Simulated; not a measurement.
VMo (space group Cmmm)

```yaml
crystal:
  lattice:
    - [1.52564, -2.19743, 0.00000]
    - [1.52564, 2.19743, 0.00000]
    - [0.00000, 0.00000, 4.20706]
  atoms:
    - { symbol: V, position: [0.50000, 0.50000, 0.50000] }
    - { symbol: Mo, position: [0.00000, 0.00000, 0.00000] }
```

The slice is a (110) plane (indices of the conventional cell) through the point (0.000, 0.000, 0.000) (fractional), spanned by u = [100] and v = [001] in vectors of this cell: u (2.68 Å) and v (4.21 Å, at 90° to u). It covers one period; positions are fractions (u, v).

The numbers are results of PBEsol (plane waves to 420 eV, PAW, scalar-relativistic), not measurements. k mesh 18×18×11. Near the nuclei the fields are pseudised (PAW); where an atom keeps semicore shells as valence, they peak there. This structure of VMo comes from the Materials Project and wasn't matched to a measured cell, so whether it has been observed is unchecked. VMo is run without spin polarisation. VMo was relaxed with its symmetry unable to fall.

Three fields on this plane, each scaled to ten steps between its own extremes (0 low, 9 high; the total valence density on a logarithmic scale, the potential cut 8 eV below its top; x marks points blanked near nuclei; v = 0 in the bottom row):

Map A
```
|xxxxxxx96569xxxxxx|
|xxxxxxx85458xxxxxx|
|xxxxxxx64446xxxxxx|
|xxxxxx7533357xxxxx|
|xxxxx853222358xxxx|
|xxx9753221223579xx|
|887643211111234678|
|544322111111122344|
|222211111011111222|
|111111111111111111|
|000111111111111100|
|000001111111110000|
|000001111111110000|
|000001111111110000|
|000001111111110000|
|000001111111110000|
|000111111111111100|
|111111111111111111|
|222211111011111222|
|544322111111122344|
|887643211111234678|
|xxx9753221223579xx|
|xxxxx853222358xxxx|
|xxxxxx7533357xxxxx|
|xxxxxxx64446xxxxxx|
|xxxxxxx85458xxxxxx|
|xxxxxxx96569xxxxxx|
|xxxxxxx96569xxxxxx|
```

Map B
```
|xxxxxxx11211xxxxxx|
|xxxxxxx11211xxxxxx|
|xxxxxxx02320xxxxxx|
|xxxxxx0035300xxxxx|
|xxxxx002565200xxxx|
|xxx1001478741001xx|
|110002479997420001|
|112235689998653221|
|445566788888766554|
|777766666666666777|
|887655444444455678|
|876543322222334567|
|765432111211123456|
|665321111111112356|
|765432111211123456|
|876543322222334567|
|887655444444455678|
|777766666666666777|
|445566788888766554|
|112235689998653221|
|110002479997420001|
|xxx1001478741001xx|
|xxxxx002565200xxxx|
|xxxxxx0035300xxxxx|
|xxxxxxx02320xxxxxx|
|xxxxxxx11211xxxxxx|
|xxxxxxx11211xxxxxx|
|xxxxxxx21212xxxxxx|
```

Map C
```
|xxxxxxx01310xxxxxx|
|xxxxxxx02420xxxxxx|
|xxxxxxx04540xxxxxx|
|xxxxxx0367630xxxxx|
|xxxxx025787520xxxx|
|xxx0025799975200xx|
|000135789998753100|
|344567899999876544|
|777788999999988777|
|888888888888888888|
|999988877777888999|
|999887766666778899|
|999877666666677899|
|999877665556677899|
|999877666666677899|
|999887766666778899|
|999988877777888999|
|888888888888888888|
|777788999999988777|
|344567899999876544|
|000135789998753100|
|xxx0025799975200xx|
|xxxxx025787520xxxx|
|xxxxxx0367630xxxxx|
|xxxxxxx04540xxxxxx|
|xxxxxxx02420xxxxxx|
|xxxxxxx01310xxxxxx|
|xxxxxxx01310xxxxxx|
```

Task: Assign the maps to these fields: electron localisation function (ELF); valence electron density; electrostatic potential energy of an electron, from the cell's mean.

Result: A is the valence electron density; B is the electron localisation function (ELF); C is the electrostatic potential energy of an electron, from the cell's mean.
